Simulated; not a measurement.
Given:

AgCl:
```cif
data_AgCl
_chemical_formula_sum 'Ag1 Cl1'
_space_group_name_H-M_alt 'P 1'
_space_group_IT_number 1
_cell_length_a 3.78595
_cell_length_b 3.78595
_cell_length_c 3.78595
_cell_angle_alpha 60.000
_cell_angle_beta 60.000
_cell_angle_gamma 60.000
loop_
_space_group_symop_operation_xyz
  'x, y, z'
loop_
_atom_site_label
_atom_site_type_symbol
_atom_site_fract_x
_atom_site_fract_y
_atom_site_fract_z
_atom_site_occupancy
Ag1 Ag 0.50000 0.50000 0.50000 1
Cl1 Cl 0.00000 0.00000 0.00000 1
```

This is the LDA-relaxed structure.

### Question
All from LDA (plane waves, PAW), unless another level is named. Give the electronic dielectric constant ε∞ (DFPT).

### Answer
5.86.

### Question
Next, the static dielectric constant ε0 (ions relaxed, cell fixed)?

### Answer
11.6.

### Question
Give the Born charges (a third of the trace).

### Answer
Ag +1.41, Cl -1.41 e.

Space group Fm-3m (rock salt). The LDA relaxation kept the symmetry of its start; phonons on a q-mesh show no instability. The run is not spin-polarised. Scalar-relativistic: spin–orbit coupling is off unless named, which matters more the heavier the elements.

Potentials: the later of the program's two PAW sets.
